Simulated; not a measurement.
Crystals of one structure type (CsCl type) and one family of elements, relaxed and computed with PBE in a plane-wave PAW code.

```
crystal  V (Å³/atom)  B₀ by P(V) fit (GPa)
-------  -----------  --------------------
BP             10.00                   133
GaN            10.31                   148
BAs            12.70                   103
AlP            15.17                  90.5
GaP            16.65                  70.6
InP            20.50                     ?
GaSb           23.62                  47.1
```

Problem. Fit a straight line to ln B₀ against ln V and predict the withheld value.

Solution. Least squares on the 6 shown rows: ln B₀ = -1.29 × ln V + (7.935), with a scatter of 5.9 %. For InP this gives 56.7. The run itself gave 63.9, a miss of 11.3 % of that, about twice the scatter. With only six points behind a two-parameter line, that is too little to show that InP departs from the trend.

Constructed cells (a structure type filled with these elements, in neither database checked): GaN, CsCl type; GaP, CsCl type; InP, CsCl type; GaSb, CsCl type. Typed or built starts, not in the databases checked: BP, CsCl type; BAs, CsCl type; AlP, CsCl type. Not the usual ambient phase: BP, CsCl type; GaN, CsCl type; BAs, CsCl type; AlP, CsCl type; GaP, CsCl type; InP, CsCl type; GaSb, CsCl type. All cells were relaxed under the symmetry of their starts (and spin orders); stability against distortions was not tested throughout. Spin–orbit coupling is left out wherever it is not named.

Potentials: the earlier of the program's two PAW sets.
